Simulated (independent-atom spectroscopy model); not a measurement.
# TaCr₂: ion backscattering

Material: TaCr₂, density 11.176 g/cm³ (from a cell in the Crystallography Open Database). Simulated ion backscattering from a thin film (Rutherford cross sections with L'Ecuyer screening, mean atomic weights, no energy loss or resonances); ideal resolution, and atoms about as light as the ion give no peak.

Input settings:

```yaml
task: "rbs"
elements: ["Ta", "Cr"]
counts: [1, 2]
density: 11.176   # g/cm^3
ion: "He"
ion_energy: 2.0   # MeV
scattering_angle: 165   # deg
```

Conditions: 2 MeV ⁴He ions, scattering angle 165°.

```csv
energy (keV),assignment,relative intensity,kinematic factor,cross section (b/sr)
1477,Cr,21.6,0.7384,0.761
1833,Ta,100.0,0.9167,7.03
```

Question: How do the shares of the listed intensity compare with the atomic fractions?

Answer: Ta: 82.2 % of the intensity, 33.3 % of the atoms; Cr: 17.8 % of the intensity, 66.7 % of the atoms. The Rutherford cross section grows roughly as Z².
